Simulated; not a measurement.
Calculated Nb-93 nuclear quadrupole resonance for BaSrYNbO₆

Cell: a Materials Project structure (computed, not necessarily an observed phase), ions relaxed with PBE at fixed cell.

```cif
data_BaSrYNbO6
_symmetry_space_group_name_H-M 'P-1'
_symmetry_Int_Tables_number 2
_cell_length_a 5.9783
_cell_length_b 5.9835
_cell_length_c 8.4577
_cell_angle_alpha 90.242
_cell_angle_beta 90.206
_cell_angle_gamma 90.228
loop_
_atom_site_label
_atom_site_type_symbol
_atom_site_symmetry_multiplicity
_atom_site_Wyckoff_symbol
_atom_site_fract_x
_atom_site_fract_y
_atom_site_fract_z
Ba Ba 2 i 0.9952 0.9854 0.7502
Sr Sr 2 i 0.5009 0.4768 0.7491
Y5 Y 1 d 0.5000 0.0000 0.0000
Y6 Y 1 g 0.0000 0.5000 0.5000
Nb7 Nb 1 c 0.0000 0.5000 0.0000
Nb8 Nb 1 f 0.5000 0.0000 0.5000
O9 O 2 i 0.2099 0.7611 0.0227
O10 O 2 i 0.2987 0.2676 0.4603
O13 O 2 i 0.2626 0.2937 0.0406
O14 O 2 i 0.2368 0.7924 0.4817
O17 O 2 i 0.4501 0.0360 0.7348
O18 O 2 i 0.0665 0.4897 0.7653
```

One atom of each set is listed.

The numbers come from a DFT calculation (r2SCAN, plane waves and PAW, scalar-relativistic, 500 eV cutoff, Γ-centred 4×4×3 k-points, Fermi–Dirac smearing 0.02 eV).

Nb-93: I = 9/2, Q = -320.0 mb (year-2017 value). Static lattice, zero field.

**Question.** At which frequencies do the Nb-93 NQR lines lie?

**Answer.** For I = 9/2 and η = 0 the lines are |C_Q|/24 times 1, 2, 3 and 4; η shifts the lowest up most. At large η the states mix, and weaker lines appear at sums of the main ones; lines under 5 % of the strongest are left out.

| site | atoms | V_zz (10²¹ V/m²) | C_Q (MHz) | η | line frequencies (MHz) |
| --- | --- | --- | --- | --- | --- |
| Nb7 | 1 | -2.46 | 19.0 | 0.34 | 1.38, 1.47, 2.32, 2.85, 3.14 |
| Nb8 | 1 | -2.71 | 20.9 | 0.65 | 1.72, 2.35, 2.39, 3.37 |

At this cell the principal stresses reach 5 GPa in size with r2SCAN, which can matter for small gradients. Without spin–orbit coupling (the program notes it for Nb) the gradients can shift by some per cent, and by up to a factor of two, as the program warns.

Cost: the run behind this (20 atoms in its input) took 68 s on 2 threads of Arm Neoverse V2, with a peak memory of 1.7 GiB. The command was `dft run input.yaml --threads 2 --pin off --max-ram 5120MiB --backend cpu --events-out ev --progress --plain --runs-dir out`. The host was shared, so the time is rough. The program was a development build.
